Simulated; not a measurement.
Data sheet: Eu (DFT)

Eu:
```xyz
2
Lattice="3.7965 0.0000 0.0000 -1.8983 3.2879 0.0000 0.0000 0.0000 6.0985" Properties=species:S:1:pos:R:3 pbc="T T T"
Eu     1.8983     1.0960     1.5246
Eu     0.0000     2.1919     4.5739
```
The run started spin-polarised and ended ferromagnetic.

Space group P6_3/mmc (No. 194); conventional cell a = 3.7965 Å, b = 3.7965 Å, c = 6.0985 Å, α = 90.00°, β = 90.00°, γ = 120.00°.

Method: PBEsol in a plane-wave PAW code. Structure relaxed to zero pressure with the same functional. Other levels are named where they apply.

### Cell and energy

```json
{
  "volume_per_atom": "38.06 Å³",
  "density": "6.63 g/cm³"
}
```

### Electronic structure

```json
{
 "electronic_character": "metallic (no gap)",
 "Density of states at the Fermi level": "1.5 states/eV per atom (mean over ±0.08 eV)"
}
```

### Magnetism

```json
{
 "magnetic_order": "ferromagnetic",
 "net_moment": "7.52 μB per atom"
}
```

The first step of the workflow began from a Materials Project structure, measured or hypothetical; the Crystallography Open Database copy checked does not list it. It is not the phase usual at ambient conditions (space group No. 229). Symmetry was held in the PBEsol relaxation; whether a distortion lowers the energy is not shown. The final state is ferromagnetic, chosen from 5 collinear starts compared on coarse meshes (ties went to the first, and starts can fall back to one state), not a proven ground state. The 4f shell is in the valence, and the state reached may lie above the lowest one. No Hubbard U is applied. Axis ratios of metals converge slowly with the k-mesh, so a and c are less sure than the volume. Spin–orbit coupling is left out wherever it is not named.

Potentials: the later of the program's two PAW sets.
